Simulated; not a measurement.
**What a trial cell of AlTlO2 relaxes into**

Level of theory: DFT PBE, scalar-relativistic, plane waves, PAW. Cutoff 420 eV, Gaussian smearing, Γ-centred meshes. Cell and atoms relax first on a coarse mesh and then on a finer one. In between, the cell is made exact in the group found at 0.06 Å. In metals the finer mesh still leaves noise of several meV/atom or more. The steps can't lower the symmetry of their start. No spin polarisation.

The cell of AlTlO2 is invented: close-packed anion layers stacked AB, with sites between them filled layer by layer (P-3m1, No. 164) (elements of the layers in order: O O). Lengths were set from tabulated atomic sizes, so they are only a guess.

```cif
data_structure
_symmetry_space_group_name_H-M 'P-3m1'
_symmetry_Int_Tables_number 164
_cell_length_a 3.4091
_cell_length_b 3.4091
_cell_length_c 5.3738
_cell_angle_alpha 90.000
_cell_angle_beta 90.000
_cell_angle_gamma 120.000
_cell_volume 54.09
loop_
_atom_site_label
_atom_site_type_symbol
_atom_site_symmetry_multiplicity
_atom_site_Wyckoff_symbol
_atom_site_fract_x
_atom_site_fract_y
_atom_site_fract_z
_atom_site_occupancy
Al1 Al 1 b 0.00000 0.00000 0.50000 1
Tl1 Tl 1 a 0.00000 0.00000 0.00000 1
O1 O 2 d 0.33333 0.66667 0.62915 1
```

Formation energies are uncorrected and refer to the elements' standard structures at the same level (O₂ as a molecule).

**Question.** What does it relax into?

**Answer.** The symmetry stays P-3m1 (No. 164). The volume per atom shrinks by 5.4 %, from 13.5 to 12.8 Å³. The shortest distance goes from 2.09 Å (Al–O) to 1.99 Å (Al–O). The ratio c/a of the conventional cell changes by a factor of 1.38. The energy falls by about 0.54 eV/atom (the start's value is from the coarse mesh). Conventional cell: a = 3.006 Å, c = 6.537 Å. Al has 6 O at 1.99 Å, 6 Al at 3.01 Å and 2 Tl at 3.27 Å; around Tl lie 6 O at 2.88 Å, 6 Tl at 3.01 Å and 2 Al at 3.27 Å; around O lie 3 Al at 1.99 Å, 3 O at 2.59 Å and 3 Tl at 2.88 Å.

```cif
data_structure
_symmetry_space_group_name_H-M 'P-3m1'
_symmetry_Int_Tables_number 164
_cell_length_a 3.0055
_cell_length_b 3.0055
_cell_length_c 6.5374
_cell_angle_alpha 90.000
_cell_angle_beta 90.000
_cell_angle_gamma 120.000
_cell_volume 51.14
loop_
_atom_site_label
_atom_site_type_symbol
_atom_site_symmetry_multiplicity
_atom_site_Wyckoff_symbol
_atom_site_fract_x
_atom_site_fract_y
_atom_site_fract_z
_atom_site_occupancy
Al1 Al 1 b 0.00000 0.00000 0.50000 1
Tl1 Tl 1 a 0.00000 0.00000 0.00000 1
O1 O 2 d 0.33333 0.66667 0.64756 1
```

**Question.** How does it come out in energy, and is it a metal?

**Answer.** The energy over the elements is −1.84 eV/atom and the gap on the 18×18×8 mesh of the 4-atom cell is 0 eV (the bands meet within 0.015 eV).

Whether it is stable depends on the other phases of the system, which aren't compared here.

The last run used Gaussian smearing of 0.10 eV. These runs have no spin–orbit coupling, which can matter for Tl. The zero gap may come from the functional, which often closes small gaps, or the cell may be a true semimetal. Symmetry constrained the relaxation, so the result can be a saddle point.

Wall times with 4 atoms in the input, where recorded: PBE single point, 1.6 s; PBE cell relaxation (2 runs), 15 to 63 s each. They ran on one thread of Arm Neoverse V2. Launch command: `dft run input.yaml --threads 1 --pin off --max-ram 2048MiB --backend cpu --events-out ev --progress --plain --runs-dir out`. Each time covers all that its run computed. The hosts were shared, so the times are rough. The program was a development build.
